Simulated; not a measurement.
Data:

LiNbSe₂:
Space group P6₃/mmc (No. 194); a = b = 3.524 Å, c = 13.557 Å, α = β = 90.00°, γ = 120.00°

```tsv
atom	site	symmetry	x	y	z
Li	2a	-3m.	0.0000	0.0000	0.0000
Nb	2b	-6m2	0.0000	0.0000	0.2500
Se	4f	3m.	0.3333	0.6667	0.1277
```

This is the r²SCAN-relaxed structure.

Problem. All from r²SCAN in a plane-wave PAW code, unless another level is named. Predict the Bader charges.

Solution. Li +0.89, Nb +1.36, Se -1.12 e.

Space group P6_3/mmc. The first step of the workflow began from a Materials Project structure, measured or hypothetical; the Crystallography Open Database copy checked does not list it. Whether it is the stable phase at ambient conditions was not checked. The cell was relaxed with r²SCAN under the symmetry of its start; its stability against distortions is not shown here. The run is not spin-polarised.

Potentials: the later of the program's two PAW sets.
